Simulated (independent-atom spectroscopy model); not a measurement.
## Ba₃Li₄Sn₈: electron backscattering and penetration

Material: Ba₃Li₄Sn₈, density 5.372 g/cm³ (from a DFT-relaxed cell). Monte Carlo simulation with 6000 electron tracks, free-atom Dirac elastic cross sections and the Joy-Luo stopping power; no straggling, secondaries or channelling.

Beam tilt 0° from the normal.

```tsv
beam (keV)	backscatter coefficient	mean exit energy / beam energy	depth holding 99 % of tracks (nm)	median deposition depth (nm)	radius holding 90 % of exits (nm)
7	0.40	0.73	340	100	180
20	0.41	0.74	1800	530	980
50	0.42	0.74	8000	2400	4300
```

Run: 2.1 s of CPU time on 1 thread of Intel(R) Xeon(R) Processor @ 2.60GHz (shared host), peak memory 0.87 GiB.
